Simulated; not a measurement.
Here is the system:

NbN:
```
CELL_PARAMETERS angstrom
      2.98347     0.00000     0.00000
     -1.49174     2.58376     0.00000
      0.00000     0.00000     5.56824
ATOMIC_POSITIONS crystal
  Nb 0.66667 0.33333 0.75000
  Nb 0.33333 0.66667 0.25000
  N  0.00000 0.00000 0.50000
  N  0.00000 0.00000 0.00000
```

This is the PBE-relaxed structure. Cartesian axes are those of the cell as given.

### Question
All from plane-wave PAW PBE, unless another level is named. Estimate the Young's modulus.

### Answer
490 GPa.

### Question
Next, the elastic constants (relaxed ions, GPa)?

### Answer
C11 = 581, C12 = 204, C13 = 162, C33 = 621, C44 = 191.

### Question
Predict the highest zone-centre frequency.

### Answer
637 cm⁻¹.

Space group P6_3/mmc (NiAs type). The workflow started from a Materials Project entry (that database holds measured and hypothetical structures alike); the Crystallography Open Database files this formula in space group No. 194, but the cells were not matched. It is not the phase usual at ambient conditions (space group No. 225). Symmetry was held in the PBE relaxation; of distortions, only those at the zone centre were tested. No spin polarisation was allowed. As this level gives no gap, shear constants depend on the k-mesh and smearing (Fermi–Dirac, 0.1 eV here). As this level gives no gap, phonon frequencies hold no LO–TO term and depend on the k-mesh and smearing (Fermi–Dirac, 0.1 eV here).

Potentials: the later of the program's two PAW sets.
